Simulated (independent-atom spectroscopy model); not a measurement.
**NaSm₂IrO₆: X-ray fluorescence**

Material: NaSm₂IrO₆, density 7.794 g/cm³ (from a DFT-relaxed cell). Calculated with the Sherman equation for a thick sample under monochromatic light: primary fluorescence only, ideal detector. Only a fixed set of main lines is modelled (Kα, Kβ; from Sc Lℓ, Lη, Lα, Lβ1-4,6,15, Lγ1-3; from Gd Mα and Mβ, which are rough), and Siegbahn partners within 80 eV are merged at their weighted mean. Lines under 1 keV or 0.3 % are left out.

Conditions: 20.216 keV photons, incidence 30°, take-off 60° from the surface.

```
energy (keV)  assignment  relative intensity  depth (μm)
       1.979    Ir Mα1,2                 1.9        0.52
       2.052       Ir Mβ                0.85        0.54
       4.993       Sm Lℓ                0.95         2.5
       5.589       Sm Lη                0.47         3.2
       5.633    Sm Lα1,2                30.0         3.2
       6.196      Sm Lβ4                 4.4         3.9
       6.206      Sm Lβ1                22.1         3.9
       6.317      Sm Lβ3                 6.7         4.0
       6.370      Sm Lβ6                0.36         4.1
       6.587   Sm Lβ2,15                 6.7         4.3
       7.183      Sm Lγ1                 3.3         3.3
       7.482    Sm Lγ2,3                 2.1         3.0
       8.041       Ir Lℓ                 3.8         3.2
       9.167    Ir Lα1,2               100.0         4.1
       9.650       Ir Lη                 1.7         4.5
      10.510      Ir Lβ4                10.7         5.3
      10.525      Ir Lβ6                 1.5         5.3
      10.708      Ir Lβ1                77.0         5.4
      10.868      Ir Lβ3                13.5         5.6
      10.919   Ir Lβ2,15                24.9         5.6
      12.513      Ir Lγ1                16.1         5.9
      12.841      Ir Lγ2                 2.9         5.6
      12.924      Ir Lγ3                 3.7         5.7
```

The depth is the 1/e sampling depth of each line in this geometry.

No peak is listed for Na, O: its lines are not excited, lie outside the range or fall under the cut.
